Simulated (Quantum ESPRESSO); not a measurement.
# Band energies of InGaAs2

```xyz
4
Lattice="4.1505 0.0000 0.0000 0.0000 4.1505 0.0000 0.0000 0.0000 5.8971" Properties=species:S:1:pos:R:3 pbc="T T T"
Ga     2.0753     2.0753     0.0000
As     2.0753     0.0000     4.5403
As     0.0000     2.0753     1.3568
In     0.0000     0.0000     2.9485
```

PBE (stringent potentials; pw.x of Quantum ESPRESSO, ONCV potentials, no spin-orbit coupling); path ΓXMΓZRAZ,XR,MA; energies in eV from the Fermi level.

| k (1/Å) | point | band 40 | band 41 | band 42 | band 43 | band 44 | band 45 | band 46 | band 47 |
|---|---|---|---|---|---|---|---|---|---|
| 0.00 | Γ | -2.54 | -2.54 | -0.17 | -0.11 | -0.01 | -0.01 | 1.56 | 1.85 |
| 0.32 |  | -3.49 | -2.57 | -2.26 | -0.97 | -0.18 | 1.46 | 2.16 | 3.66 |
| 0.76 | X | -5.01 | -3.21 | -2.94 | -1.47 | -0.86 | 2.05 | 3.12 | 4.87 |
| 1.08 |  | -5.19 | -2.97 | -2.75 | -2.41 | -1.86 | 2.74 | 3.07 | 3.22 |
| 1.51 | M | -5.82 | -2.65 | -2.49 | -2.49 | -2.31 | 1.48 | 1.48 | 1.64 |
| 1.83 |  | -5.11 | -2.98 | -2.97 | -2.14 | -2.06 | 1.64 | 2.35 | 2.86 |
| 2.26 |  | -3.11 | -2.96 | -2.31 | -0.82 | -0.75 | 2.14 | 2.76 | 2.91 |
| 2.58 | Γ | -2.54 | -2.54 | -0.17 | -0.11 | -0.01 | -0.01 | 1.56 | 1.85 |
| 3.01 |  | -3.23 | -2.03 | -2.03 | -1.06 | -1.06 | 1.75 | 2.05 | 2.83 |
| 3.12 | Z | -3.92 | -1.91 | -1.91 | -1.23 | -1.23 | 1.89 | 2.00 | 2.84 |
| 3.33 |  | -4.26 | -1.89 | -1.83 | -1.53 | -1.15 | 2.04 | 2.73 | 3.11 |
| 3.77 |  | -5.86 | -1.46 | -1.19 | -1.17 | -0.79 | 0.77 | 1.26 | 4.24 |
| 3.87 | R | -5.98 | -1.43 | -1.10 | -1.07 | -0.76 | 0.61 | 1.11 | 4.28 |
| 4.09 |  | -5.88 | -2.39 | -1.81 | -1.32 | -1.29 | 1.69 | 2.04 | 4.23 |
| 4.52 |  | -5.56 | -3.37 | -3.37 | -2.82 | -2.76 | 3.90 | 4.01 | 4.41 |
| 4.63 | A | -5.56 | -3.27 | -3.16 | -3.07 | -3.07 | 4.26 | 4.32 | 4.44 |
| 4.81 |  | -5.54 | -3.46 | -3.44 | -2.58 | -2.44 | 3.52 | 3.64 | 4.64 |
| 5.17 |  | -5.13 | -3.07 | -3.02 | -1.30 | -0.98 | 2.55 | 2.55 | 4.96 |
| 5.43 |  | -4.42 | -2.25 | -2.20 | -1.24 | -1.10 | 2.53 | 2.97 | 3.14 |
| 5.70 | Z | -3.92 | -1.91 | -1.91 | -1.23 | -1.23 | 1.89 | 2.00 | 2.84 |
| 5.70 | X | -5.01 | -3.21 | -2.94 | -1.47 | -0.86 | 2.05 | 3.12 | 4.87 |
| 6.02 |  | -5.73 | -1.89 | -1.85 | -1.44 | -0.80 | 1.30 | 1.94 | 4.22 |
| 6.23 | R | -5.98 | -1.43 | -1.10 | -1.07 | -0.76 | 0.61 | 1.11 | 4.28 |
| 6.23 | M | -5.82 | -2.65 | -2.49 | -2.49 | -2.31 | 1.48 | 1.48 | 1.64 |
| 6.34 |  | -5.80 | -2.70 | -2.56 | -2.56 | -2.42 | 1.66 | 1.66 | 1.84 |
| 6.77 | A | -5.56 | -3.27 | -3.16 | -3.07 | -3.07 | 4.26 | 4.32 | 4.44 |

At this level the gap is closed or nearly so: along the path the highest valence and lowest conduction bands touch, or overlap by less than 0.6 eV, a zero-gap or semimetallic result; the valence top lies at Γ, the conduction bottom at Γ. Semilocal functionals close the gaps of some narrow-gap semiconductors, so this alone doesn't show that the compound has none.

Spin-orbit splittings are left out.

Geometry relaxed with PBEsol.

The structure is a Materials Project entry; no match was found in the copy of COD used, and its stability was not checked.
